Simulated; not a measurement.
Data:

Cr₃GeN:
```yaml
crystal:
  lattice:
    - [3.77308, 0.00000, 0.00000]
    - [0.00000, 3.77308, 0.00000]
    - [0.00000, 0.00000, 3.77308]
  atoms:
    - { symbol: Ge, position: [0.00000, 0.00000, 0.00000] }
    - { symbol: N, position: [0.50000, 0.50000, 0.50000] }
    - { symbol: Cr, position: [0.00000, 0.50000, 0.50000] }
    - { symbol: Cr, position: [0.50000, 0.50000, 0.00000] }
    - { symbol: Cr, position: [0.50000, 0.00000, 0.50000] }
```

This is the PBEsol-relaxed structure.

All from DFT-PBEsol with PAW potentials, unless another level is named. Give the bulk modulus (Birch–Murnaghan fit).

266 GPa.

Predict the highest zone-centre frequency.

650 cm⁻¹.

Space group Pm-3m (anti-perovskite). A made-up cell: these elements were put on the sites of a structure type; neither database checked (COD, Materials Project) lists it. COD files the formula under space group No. 113. Its standing as an ambient phase is unchecked. The PBEsol relaxation kept the symmetry of its start. At this level the phase is dynamically unstable (imaginary phonons). The workflow began spin-polarised and lost its moments. As this level gives no gap, phonon frequencies hold no LO–TO term and depend on the k-mesh and smearing (Fermi–Dirac, 0.1 eV here). On the denser mesh and wider smearing of the elastic run this cell carries a stress of 0.4 GPa.

Potentials: the earlier of the program's two PAW sets. The files were generated under PBE; for other functionals the program regenerates the frozen cores, and for LDA and PBEsol the local potential too.
